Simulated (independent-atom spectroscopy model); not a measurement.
# X-ray reflectivity of TaN / ZrN / GaN

Model calculation of the specular X-ray reflectivity by Parratt recursion with Névot-Croce roughness and Henke factors; no beam divergence or background; θ is the grazing angle of incidence, not 2θ. Photon energy 17479.3 eV; layers from the top.

```
layer  density (g/cm³)  thickness (nm)  roughness of its top (nm)
  TaN            12.23            29.3                       0.15
  ZrN             6.61             4.4                       0.74
  GaN             6.15       substrate                       0.36
```

(θ (°), log₁₀ R): (0.060, -0.02), (0.070, -0.03), (0.080, -0.03), (0.090, -0.03), (0.100, -0.04), (0.110, -0.04), (0.120, -0.05), (0.130, -0.06), (0.140, -0.06), (0.150, -0.07), (0.160, -0.08), (0.170, -0.10), (0.180, -0.12), (0.190, -0.14), (0.200, -0.20), (0.210, -0.32), (0.220, -0.59), (0.230, -0.70), (0.240, -0.84), (0.250, -1.18), (0.260, -1.22), (0.270, -1.14), (0.280, -1.26), (0.290, -1.57), (0.300, -1.74), (0.310, -1.59), (0.320, -1.53), (0.330, -1.65), (0.340, -1.93), (0.350, -2.14), (0.360, -2.01), (0.370, -1.89), (0.380, -1.91), (0.390, -2.08), (0.400, -2.35), (0.410, -2.44), (0.420, -2.29), (0.430, -2.20), (0.440, -2.23), (0.450, -2.39)

The reflectivity stays below one half from 0.21° on. Away from its ends the grid shows 4 minima deeper than 0.02 in log₁₀ R, and log₁₀ R is -2.4 at 0.45°.
